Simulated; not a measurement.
BaTe:
```yaml
crystal:
  lattice:
    - [0.00000, 3.43319, 3.43319]
    - [3.43319, 0.00000, 3.43319]
    - [3.43319, 3.43319, 0.00000]
  atoms:
    - { symbol: Ba, position: [0.00000, 0.00000, 0.00000] }
    - { symbol: Te, position: [0.50000, 0.50000, 0.50000] }
```

Relaxed with LDA.

Task: Decompose the optical modes at the zone centre into irreducible representations, and say which are infrared and Raman allowed.

Result: Point group m-3m: Γ_opt = T1u. Infrared: T1u. Raman: none.

Task: Assign frequencies (DFPT, DFT-LDA with PAW potentials; without the LO–TO term).

Result: T1u 99 cm⁻¹.

Space group Fm-3m (rock salt). Symmetry was held in the LDA relaxation; of distortions, only those at the zone centre were tested. Spin–orbit coupling is left out wherever it is not named.

Potentials: the later of the program's two PAW sets.
